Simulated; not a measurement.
**CdI2-type CmTe₂**

Computed with an electronic-structure code (plane waves, PAW, 420 eV cutoff): PBE+U (U_eff = 4 eV on Cm 5f), scalar-relativistic, collinear spin, 8×8×2 k-mesh, Gaussian smearing of 0.05 eV; PAW files: the program's generated set soft_2.

```
CELL_PARAMETERS angstrom
4.50783 0.00000 0.00000
-2.25392 3.90390 0.00000
0.00000 0.00000 12.92342
ATOMIC_POSITIONS crystal
Cm 0.00000 0.00000 0.00000
Te 0.33333 0.66667 0.13318
Te 0.66667 0.33333 0.36682
Cm 0.00000 0.00000 0.50000
Te 0.33333 0.66667 0.63318
Te 0.66667 0.33333 0.86682
```

The structure was built from a prototype; whether the compound forms in it isn't claimed.

Magnetic state: antiferromagnetic, site spin moments Cm 6.89, -6.89; Te -0.19, 0.19 μB.

Cell and atoms are those of this level's equilibrium.

Path: Γ–M–K–Γ–A–L–H–A | L–M | H–K, with Γ = (0.000, 0.000, 0.000), M = (0.500, 0.000, 0.000), K = (0.333, 0.333, 0.000), A = (0.000, 0.000, 1.000), L = (0.500, 0.000, 1.000), H = (0.333, 0.333, 1.000) in reciprocal vectors of the calculation's cell.

The run's cell is 2 times the crystal's primitive cell, to hold the magnetic order, so the bands are folded: in its zone Γ = A, M = L, K = H, which the primitive cell's zone keeps apart.

Question: Is it a metal or an insulator, and if it has a gap, where are the band edges on this path?

Answer: A metal: bands cross the Fermi level.

Levels between -4 and 4 eV from the Fermi level at the path's named points (both spins alike):
| point | below E_F (eV) | above E_F (eV) |
| --- | --- | --- |
| Γ and A | -3.26 -1.89 -1.45 -1.45 -1.23 -1.23 -1.10 -0.03 -0.03 | 0.64 0.64 1.02 2.46 2.46 2.65 3.03 3.15 3.15 3.27 3.38 3.38 3.43 3.44 3.48 3.48 |
| M and L | -3.27 -3.05 -2.25 -1.43 -1.34 -1.25 -1.07 -0.97 -0.94 -0.74 -0.08 | 0.23 1.73 2.43 2.97 3.03 3.07 3.15 3.19 3.27 3.37 3.60 3.89 |
| K and H | -2.78 -2.25 -2.25 -2.23 -1.96 -1.96 -1.32 -0.98 -0.98 -0.48 -0.48 -0.31 | 2.71 2.92 2.92 3.00 3.08 3.17 3.17 3.24 3.62 3.62 3.98 |

Formal charges Cm⁴⁺, Te²⁻ leave Cm⁴⁺ with an open 5f⁶ shell. The run still finds no gap: within 0.1 eV of the Fermi level the projected states are 87 % Te 5p.

Spin–orbit coupling, which matters for such heavy elements, is left out. The run wasn't fully tested for a lower electronic state. Site moments are of spin, integrated over atomic spheres. The structure is layered, and this functional has no dispersion term, so the layers' spacing is poorly fixed, often too long, and so is what hangs on it.

The run behind this (6 atoms in its input, 3 SCF iterations) took 3.9 min of wall time on 2 threads (processor not recorded). The program was a development build.
